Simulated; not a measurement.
# Elastic constants of FeB$_{2}$: input and output

The calculation used DFT PBEsol, scalar-relativistic, plane waves, PAW.

Launched with:
```bash
dft run input.yaml --threads 1 --pin off --max-ram 3072MiB --backend cpu --events-out ev --progress --plain --runs-dir out
```

Input (bare energies are in eV):
```yaml
crystal:
  lattice:
    - [3.0256052133, 0.0, 0.0]
    - [-1.5128026066, 2.6202509765, 0.0]
    - [0.0, 0.0, 2.6638876524]
  atoms:
    - { symbol: Fe, position: [0.0, 0.0, 0.0], spin: 0.65 }
    - { symbol: B, position: [0.3333333333, 0.6666666667, 0.5] }
    - { symbol: B, position: [0.6666666667, 0.3333333333, 0.5] }
basis:
  ecutwfc: 420
kpoints:
  mp_grid: { grid: [18, 18, 16] }
hamiltonian:
  xc: pbesol
scf:
  occupations: { method: gaussian, width: 0.2 }
output:
  forces: true
  stress: true
  eigenvalues: true
  populations: true
magnetization:
  spin_polarized: true
elastic:
  mode: relaxed_ion
  amplitude: 0.005
  stencil: two_point
```

From the output:
```
--- Elastic constants: 3 strain directions × 2 members + reference (group order 24) ---
  dense FFT box of the reference and of every strained cell: 24×24×18
  strains applied: 11, 33, 23; error gains: componentwise 1.00 (the most a stress slope's error grows in a printed constant), spectral 1.41 (1 for all six strains in a standard setting)
  C = ∂σ_k/∂η_j (tension-positive GPa; Voigt order 11 22 33 23 13 12):
       579.766    234.550    226.230      0.000     -0.000     -0.000
       234.550    579.766    226.230      0.000     -0.000     -0.000
       226.146    226.146    321.787      0.000     -0.000     -0.000
        -0.000      0.000     -0.000    142.601     -0.000     -0.000
         0.000     -0.000     -0.000     -0.000    142.601      0.000
        -0.000      0.000      0.000      0.000     -0.000    172.608
  reference stress σ⁰ (GPa):      0.002      0.002      0.002      0.000     -0.000      0.000
  C* (energy form; C + prestress term) asymmetry max|C*_kj − C*_jk| = 8.408e-2 GPa — a small one proves nothing (zero by symmetry where the batch's group is 432, −43m or m−3m); a large one is finite-difference/SCF noise where every solve ...
  moduli (Voigt/Reuss/Hill, GPa): K = 317.24/288.74/302.99   G = 144.52/133.23/138.87   E = 361.41   ν = 0.301
  mechanically stable: yes (min eigenvalue of sym C = 142.60 GPa)
  the stresses are not corrected for the forces that the relaxations left standing (`elastic.f_tol`)
  strain η (Voigt 11):  stress-route row diagonal C_11 = 579.77 GPa, energy-path curvature d²(F+E_count+ΔE)/dδ²/Ω₀ = 579.97 GPa
         δ    σ_11 (GPa) F (eV) n_scf n_hpsi n_pw
    -5.000e-3      -2.9351       -4754.5680681       2  240827    423   relax 3 steps, max|allowed force component| 1.29e-5 eV/Å
     5.000e-3       2.8625       -4754.5680846       2  238679    426   relax 3 steps, max|allowed force component| 1.10e-7 eV/Å
  strain η (Voigt 33):  stress-route row diagonal C_33 = 321.79 GPa, energy-path curvature d²(F+E_count+ΔE)/dδ²/Ω₀ = 322.12 GPa
         δ    σ_33 (GPa) F (eV) n_scf n_hpsi n_pw
    -5.000e-3      -1.6300       -4754.5684842      12  252968    423   relax 0 steps, max|allowed force component| 9.25e-17 eV/Å
     5.000e-3       1.5878       -4754.5684936      10  226867    425   relax 0 steps, max|allowed force component| 2.22e-16 eV/Å
  strain η (Voigt 23):  stress-route row diagonal C_44 = 142.60 GPa, energy-path curvature d²(F+E_count+ΔE)/dδ²/Ω₀ = 142.46 GPa
         δ    σ_23 (GPa) F (eV) n_scf n_hpsi n_pw
    -5.000e-3      -0.7130       -4754.5687867       2  405300    424   relax 3 steps, max|allowed force component| 7.35e-7 eV/Å
     5.000e-3       0.7130       -4754.5687867       2  405322    424   relax 3 steps, max|allowed force component| 7.35e-7 eV/Å
--- Löwdin populations: 3 sites ---
  site symbol q [e]    m [muB]
     0     Fe     15.3281     0.5981
     1      B      3.2990     0.0164
     2      B      3.2990     0.0164
  spilling = 0.003361 (of n_electrons = 22.000000)
```

It took 11 min on 1 thread of Arm Neoverse V2 (shared host), peak memory 1.1 GiB.

In a metal, frequencies and elastic constants depend on the k mesh and the smearing, soft modes and shear constants most.